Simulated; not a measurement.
BP in space group P6_3/mmc (No. 194; B on 2c, P on 2d) at seven volumes, plane-wave PAW LDA, shape and atoms relaxed at each. One row is withheld.

```tsv
V (Å³/atom)	P (GPa)	gap on the k-mesh (eV)
15.685	1.44	0.46
16.203	0.90	0.44
16.720	0.40	0.51
17.237	-0.01	0.57
17.754	?	?
18.271	-0.48	0.76
18.788	-0.66	0.86
```

Q: Fit the shown pressures and predict the withheld one.

A: P = (3/2)B₀(x^(7/2) − x^(5/2))[1 + (3/4)(B′ − 4)(x − 1)] with x = (V₀/V)^(2/3). Least squares on the six rows gives V₀ = 17.276 Å³/atom, B₀ = 10.7 GPa, B′ = 7.20. At V = 17.754, x = 0.9820 and P = -0.26 GPa. The run itself gave -0.29 GPa.

Q: Do the same for the gap.

A: A parabola in y = ln(V/V₀) gives E_g = 0.57 + (2.5)y + (12)y² eV; at y = 0.0273 that is 0.65 eV. The run gave 0.66 eV.

The start of the workflow was typed in or built on a structure type; neither database checked (COD, Materials Project) lists it. It is not the phase usual at ambient conditions (space group No. 216). The LDA relaxation kept the symmetry of its start; of distortions, only those at the zone centre were tested, and some modes there are weakly imaginary. A crystal of weakly bound layers computed without a dispersion correction: the cell and the soft elastic constants depend strongly on that.

Potentials: the earlier of the program's two PAW sets. The files were generated under PBE; for other functionals the program regenerates the frozen cores, and for LDA and PBEsol the local potential too.
